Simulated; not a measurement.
A starting guess for Y:

```xyz
2
Lattice="3.6500 0.0000 0.0000 -1.8250 3.1610 0.0000 0.0000 0.0000 5.7341" Properties=species:S:1:pos:R:3 pbc="T T T"
Y      0.0000     2.1073     4.3006
Y      1.8250     1.0537     1.4335
```

Question: What pressure does plane-wave PAW LDA find here?

Answer: -3.9 GPa.

Question: Cell and atoms are relaxed under the start's symmetry. What changes?

Answer: The volume shrinks by 9.4 % and the energy changes by -42 meV/atom; space group P6_3/mmc. Structure at the end of this first relaxation, on a coarse k-mesh:
```xyz
2
Lattice="3.5490 0.0000 0.0000 -1.7745 3.0735 0.0000 0.0000 0.0000 5.4942" Properties=species:S:1:pos:R:3 pbc="T T T"
Y      0.0000     2.0490     4.1207
Y      1.7745     1.0245     1.3736
```

The cell was relaxed with LDA under the symmetry of its start. The run is not spin-polarised.

Potentials: the later of the program's two PAW sets.
